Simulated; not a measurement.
# How far is this Ti3C2 from the hull?

These are results of an electronic-structure code, DFT PBE, scalar-relativistic, plane waves, PAW, not measurements. Settings: cutoff 420 eV, Γ-centred meshes spaced at most about 0.3 Å⁻¹, and about 0.25 Å⁻¹ or finer for metals (2π included), Gaussian smearing. No spin polarisation.

Energies over the elements count from the elements' standard structures at the same level, with no fitted energy shifts.

These are static total energies at zero pressure. The reference form of C is held partly by dispersion forces, which this level lacks.

The competitors are the elements and 4 reference phases of this chemical system (from databases or known types: Ti2C, Ti3C2, Ti8C5, TiC), relaxed at the same level; other known phases may be missing.

The candidate was reached from: random cell.

```
CELL_PARAMETERS angstrom
3.30703 0.00000 0.00000
0.00000 2.86092 2.99051
0.00000 -2.86092 2.99051
ATOMIC_POSITIONS crystal
Ti 0.50000 0.09843 0.70101
Ti 0.50000 0.70101 0.09843
Ti 0.00000 0.23205 0.23205
C 0.00000 0.74382 0.48592
C 0.00000 0.48592 0.74382
```

Problem. Where does it stand against these competitors?

Solution. Not stable. Its formation energy is -0.010 eV/atom. The lowest competing mixture at this composition is this:

```
phase      space group             source  share of atoms  ΔE_f (eV/atom)
  TiC  Fm-3m (No. 225)      textbook type          0.1333          -0.831
Ti8C5   R-3m (No. 166)  Materials Project          0.8667          -0.744
```

The mixture lies at -0.756 eV/atom, and the candidate lies 0.75 eV/atom above it. The candidate matches no cell in the subsets of the Crystallography Open Database and the Materials Project at hand. The margin is far too high for a likely synthesis. It holds C–C pairs (shortest 1.48 Å).
